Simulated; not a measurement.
Calculated 201Hg nuclear quadrupole resonance for HgTe under strain

Cell: a structure deposited in the COD, relaxed with PBE at fixed cell and then changed (z stretched by 2 %, ions relaxed).

```xyz
2
Lattice="0.0000 3.2235 3.2880 3.2235 0.0000 3.2880 3.2235 3.2235 0.0000" Properties=species:S:1:pos:R:3 pbc="T T T"
Hg    0.0000    0.0000    0.0000
Te    1.6118    1.6118    1.6440
```

Sites (sets of like atoms) are named by element and the number of their first atom in this list.

Method: Kohn–Sham DFT, PBE, plane waves and PAW, scalar-relativistic, 420 eV cutoff, Γ-centred 13×13×13 k-points, Fermi–Dirac smearing 0.05 eV.

201Hg: I = 3/2, Q = 387.0 mb (year-2017 value). Static lattice, zero field.

**Question.** Predict the zero-field 201Hg lines of each site.

**Answer.** For I = 3/2 there is one line, ν = (|C_Q|/2)(1 + η²/3)^½.

```
site  atoms  V_zz (10²¹ V/m²)  C_Q (MHz)     η  line frequencies (MHz)
  Hg      1             -1.09      -10.2  0.00                    5.09
```

An axis of threefold or higher order runs through Hg, so V_zz lies along it and η is zero.

With no gap above 0.1 eV, as in a metal, the gradients can converge slowly in k. Spin–orbit coupling is left out, which by the program's warning shifts gradients at and beside heavy atoms such as Hg by some per cent, and by up to a factor of two. Semilocal functionals make gaps too small and can close them, so the real compound need not be a metal.

Cost: the run behind this (2 atoms in its input) needed 20 s (wall time) on one thread of AMD EPYC 9R14 (Zen 4), with a peak memory of 0.68 GiB. Launch command: `dft run input.yaml --threads 1 --pin off --max-ram 3072MiB --backend cpu --events-out ev --progress --plain --runs-dir out`. The host was shared with other jobs. The program was a development build.
